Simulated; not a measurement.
With plane-wave PAW PBEsol, AlIr in the orthorhombic phase (Cmcm; Al on 4c, Ir on 4c) relaxes to a = 2.854 Å, b = 9.612 Å, c = 4.202 Å. Its formation energy from the elements is -0.53 eV/atom, with no fitted shifts.

Electronic character: metallic (no gap).

An equation-of-state fit gives a bulk modulus of 2080 kbar.

The start of the workflow was typed in or built on a structure type; neither database checked (COD, Materials Project) lists it. Whether it is the stable phase at ambient conditions was not checked. The PBEsol relaxation kept the symmetry of its start; its stability against distortions is not shown here. No spin polarisation was allowed. Axis ratios of metals converge slowly with the k-mesh, so a and c are less sure than the volume. The references are the lowest solids computed at this level, not always the standard phases. Scalar-relativistic: spin–orbit coupling is off unless named, which matters more the heavier the elements.

Potentials: the earlier of the program's two PAW sets. The files were generated under PBE; for other functionals the program regenerates the frozen cores, and for LDA and PBEsol the local potential too.
